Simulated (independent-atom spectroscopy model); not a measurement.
Computed as the mass-weighted sum of elemental attenuation coefficients from the Elam tables. Densities come from database cells, mostly DFT-relaxed, and some compounds are hypothetical. Photon energy 20 keV.

Question: Which material comes closest to a target of 0.082 for narrow-beam half-value layer (mm)?
A. Li₃Ti₂V₂O₈ (3.777 g/cm³)
B. MnInCuTe₃ (5.461 g/cm³)
C. NaSb₃O₈ (6.029 g/cm³)
D. YAl₁₀Fe₂ (3.938 g/cm³)
E. MgScAlO₄ (3.442 g/cm³)
F. Nd₂FeGe₄ (7.108 g/cm³)

Answer: D. The values are Nd₂FeGe₄ 0.0254; MnInCuTe₃ 0.0532; NaSb₃O₈ 0.0703; YAl₁₀Fe₂ 0.0837; Li₃Ti₂V₂O₈ 0.185; MgScAlO₄ 0.380.
